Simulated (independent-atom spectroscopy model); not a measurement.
X-ray reflectivity of Nb / ZrO₂ / Si

Calculated: specular X-ray reflectivity by Parratt recursion with Névot-Croce roughness and Henke factors; no beam divergence or background; θ is the grazing angle of incidence, not 2θ. Photon energy 8047.8 eV; layers from the top.

| layer | density (g/cm³) | thickness (nm) | roughness of its top (nm) |
| --- | --- | --- | --- |
| Nb | 8.43 | 2 | 0.67 |
| ZrO₂ | 5.06 | 7.48 | 0.6 |
| Si | 2.33 | substrate | 0.24 |

```csv
θ (°),log₁₀ R
0.1,-0.02
0.15,-0.03
0.2,-0.04
0.25,-0.14
0.3,-0.29
0.35,-0.52
0.4,-0.84
0.45,-1.27
0.5,-1.76
0.55,-2.02
0.6,-1.97
0.65,-1.90
0.7,-1.92
0.75,-2.01
0.8,-2.18
0.85,-2.41
0.9,-2.70
0.95,-2.97
1,-3.10
1.05,-3.05
1.1,-2.99
1.15,-2.98
1.2,-3.04
1.25,-3.18
1.3,-3.39
1.35,-3.69
1.4,-4.10
1.45,-4.51
1.5,-4.47
1.55,-4.26
1.6,-4.14
1.65,-4.13
1.7,-4.21
1.75,-4.38
1.8,-4.67
1.85,-5.11
1.9,-5.80
1.95,-5.93
2,-5.45
2.05,-5.23
2.1,-5.17
2.15,-5.22
2.2,-5.35
2.25,-5.54
2.3,-5.71
2.35,-5.76
2.4,-5.71
2.45,-5.64
2.5,-5.62
2.55,-5.66
2.6,-5.76
2.65,-5.91
2.7,-6.07
2.75,-6.19
2.8,-6.21
2.85,-6.15
2.9,-6.10
2.95,-6.07
3,-6.09
3.05,-6.16
```

The reflectivity stays below one half from 0.35° on. Away from its ends the grid shows 6 minima deeper than 0.02 in log₁₀ R, and log₁₀ R is -6.2 at 3.05°.
